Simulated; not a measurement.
**NbRu under strains and displacements**

Theory: DFT PBE, scalar-relativistic, plane waves, PAW.

Plane waves to 420 eV, a k mesh through Γ of 12×12×10 on the computed 2-atom cell and Gaussian smearing (0.10 eV); no spin polarisation.

Reference cell:

```yaml
crystal:
  lattice:
    - [3.00000, 0.00000, 0.00000]
    - [0.00000, 3.00000, 0.00000]
    - [0.00000, 0.00000, 3.38000]
  atoms:
    - { symbol: Nb, position: [0.00000, 0.00000, 0.00000] }
    - { symbol: Ru, position: [0.50000, 0.50000, 0.50000] }
```

Each variant moves atoms of this cell by the vectors given, if any (Å), and then applies a symmetric strain (tensor components, Cartesian axes). The reference cell isn't relaxed at this level. Energies are per atom at zero smearing, counted from the lowest variant. Pressure is positive in compression.

1. strain (xx yy zz yz xz xy, %) 3.49 3.49 3.85 -6.00 -6.00 4.17; moves: Nb1 (0.021, -0.021, 0.000); Ru2 (-0.021, 0.021, 0.000)
2. strain (xx yy zz yz xz xy, %) 1.16 1.16 10.16 0.00 0.00 0.00
3. strain (xx yy zz yz xz xy, %) -3.47 -3.47 2.53 0.00 0.00 0.00
4. strain (xx yy zz yz xz xy, %) 10.89 2.31 1.47 0.00 -5.76 0.00; moves: Nb1 (0.000, -0.030, 0.000); Ru2 (0.000, 0.030, 0.000)
5. strain (xx yy zz yz xz xy, %) 3.37 4.08 3.74 -0.63 -2.00 -0.29; moves: Nb1 (-0.008, -0.019, 0.021); Ru2 (0.008, 0.019, -0.021)
6. strain (xx yy zz yz xz xy, %) -1.58 -1.58 1.42 0.00 0.00 0.00; moves: Nb1 (0.000, 0.000, -0.250); Ru2 (0.000, 0.000, 0.250)
7. strain (xx yy zz yz xz xy, %) -3.20 -2.77 1.76 0.00 4.00 0.00; moves: Nb1 (0.038, 0.000, 0.247); Ru2 (-0.038, 0.000, -0.247)
8. strain (xx yy zz yz xz xy, %) 2.20 3.25 4.15 0.08 0.00 0.00; moves: Nb1 (0.000, 0.054, 0.244); Ru2 (0.000, -0.054, -0.244)

```
result  ΔE (meV/atom) P (GPa) largest force (eV/Å)
     A           51.9    -7.04                  0.20
     B          536.8    42.37                  4.69
     C           78.7   -15.31                  0.12
     D            0.0   -11.91                  0.13
     E           85.7    27.23                  0.00
     F           40.5   -14.07                  0.00
     G          262.8     8.38                  2.73
     H          676.6    53.37                  5.25
```

(1) Which variant gave which result?

Results:

(1) A is 1, B is 6, C is 4, D is 5, E is 3, F is 2, G is 8, H is 7.

Run times: 8 timed runs behind this (PBE single point; inputs of 2 atoms) took 7 to 61 s of wall time each (median 40 s), on one thread (processor not recorded). The program was a development build.
